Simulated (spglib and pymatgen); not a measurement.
Space group I4/mmm (No. 139); a = 8.574 Å, b = 8.574 Å, c = 7.062 Å, α = 90.00°, β = 90.00°, γ = 90.00°

```tsv
atom	site	symmetry	x	y	z
Mg	8h	m.2m	0.2991	0.2991	0.0000
Ga	16n	.m.	0.0000	0.2976	0.1821
Ga	4e	4mm	0.0000	0.0000	0.2942
```

Task: Expand the sites to the full conventional cell.

Result: 28 atoms, in fractional coordinates:

```csv
atom,x,y,z
Mg,0.2009,0.2009,0.5000
Mg,0.2009,0.7991,0.5000
Mg,0.2991,0.2991,0.0000
Mg,0.2991,0.7009,0.0000
Mg,0.7009,0.2991,0.0000
Mg,0.7009,0.7009,0.0000
Mg,0.7991,0.2009,0.5000
Mg,0.7991,0.7991,0.5000
Ga,0.0000,0.2976,0.1821
Ga,0.0000,0.2976,0.8179
Ga,0.0000,0.7024,0.1821
Ga,0.0000,0.7024,0.8179
Ga,0.2024,0.5000,0.3179
Ga,0.2024,0.5000,0.6821
Ga,0.2976,0.0000,0.1821
Ga,0.2976,0.0000,0.8179
Ga,0.5000,0.2024,0.3179
Ga,0.5000,0.2024,0.6821
Ga,0.5000,0.7976,0.3179
Ga,0.5000,0.7976,0.6821
Ga,0.7024,0.0000,0.1821
Ga,0.7024,0.0000,0.8179
Ga,0.7976,0.5000,0.3179
Ga,0.7976,0.5000,0.6821
Ga,0.0000,0.0000,0.2942
Ga,0.0000,0.0000,0.7058
Ga,0.5000,0.5000,0.2058
Ga,0.5000,0.5000,0.7942
```

Structure: Materials Project mp-27668, relaxed with DFT. By spglib and pymatgen, symprec 0.01 Å.
